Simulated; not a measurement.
## Is this HfBrF3 stable against decomposition?

Method: DFT PBE, scalar-relativistic, plane waves, PAW. Settings: cutoff 420 eV, Γ-centred meshes spaced at most about 0.3 Å⁻¹ (2π included), Gaussian smearing. No spin polarisation.

The zero of energy is the elements' standard structures at the same level (F₂ as a molecule); no fitted shifts are applied. The references include crystalline Br.

Temperature and zero-point effects are left out. No dispersion correction is applied, so the spacing and binding between layers, chains or molecules are poorly described (HfBr4 Pa-3). These runs have no spin–orbit coupling, which can matter for Hf. The reference form of Br is held partly by dispersion forces, which this level lacks.

The competitors are the elements and 5 reference phases of this chemical system (from databases or known types: BrF3, BrF5, HfBr3, HfBr4, HfF4), relaxed at the same level; other known phases may be missing.

The candidate was reached from: RbIO3 type (R3m).

Space group R3m:H (No. 160). a = 6.194 Å, b = 6.194 Å, c = 6.657 Å, α = 90.00°, β = 90.00°, γ = 120.00°
```tsv
atom	site	symmetry	x	y	z
Hf	3a	3m	0.0000	0.0000	0.1699
Br	3a	3m	0.0000	0.0000	0.7835
F	9b	.m	0.8536	0.1464	0.4128
```

Task: Where does it stand against these competitors?

Result: Not stable. Its formation energy is -2.887 eV/atom. The lowest competing mixture at this composition is this:

```
phase     space group             source  share of atoms  ΔE_f (eV/atom)
HfBr4  Pa-3 (No. 205)  Materials Project          0.2500          -1.379
 HfF4   C2/c (No. 15)  Materials Project          0.7500          -3.710
```

The mixture lies at -3.127 eV/atom, and the candidate lies 0.24 eV/atom above it. The candidate matches no cell in the subsets of the Crystallography Open Database and the Materials Project at hand. The margin is far too high for a likely synthesis.
